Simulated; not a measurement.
**LuTl from its elements: all-electron against pseudopotential results**

```
Lu Tl
1.0
     3.63242    0.00000    0.00000
     0.00000    3.63242    0.00000
     0.00000    0.00000    3.98847
Lu Tl
1 1
Direct
  0.00000 0.00000 0.00000
  0.50000 0.50000 0.50000
```

The cell comes from a relaxation on PAW files under the same functional, begun from a database entry that needn't be the ground state.

Level of theory: DFT with PBE, scalar-relativistic, in the program; a Γ-centred 12×12×11 k mesh, Fermi–Dirac smearing of 0.05 eV, no spin polarisation. LAPW: all electrons, basis error target 0.5 meV/atom; PAW: frozen-core files, cutoff 420 eV; crystal datasets: all electrons, by PAW datasets that the program makes for each cell.

The elements are taken as Lu hcp, Tl hcp, each relaxed on PAW files under the same functional and computed by the same method as the compound; zero-point and thermal terms are left out.

Spin–orbit coupling is left out, which matters for the heavy atoms.

(1) What is the formation energy by LAPW, and how far do the other methods lie from it?

(2) Give the LAPW value for one formula unit in kJ/mol.

## Answers

(1) -0.222 eV/atom; PAW +0.3 meV/atom; crystal datasets 0.0 meV/atom. The compound is bound against these elements; other compounds of the system weren't compared.

(2) -0.222 eV/atom × 2 atoms × 96.485 kJ/(mol·eV) = -42.8 kJ/mol, at zero temperature and without zero-point motion.

Run times: 3 timed runs behind this (inputs of 2 atoms) took 11 to 49 s of wall time each, on 2 threads of Arm Neoverse V2. Launch command: `dft run input.yaml --threads 2 --pin off --max-ram 5120MiB --backend cpu --events-out ev --progress --plain --runs-dir out`. The hosts were shared, and the program was a development build.
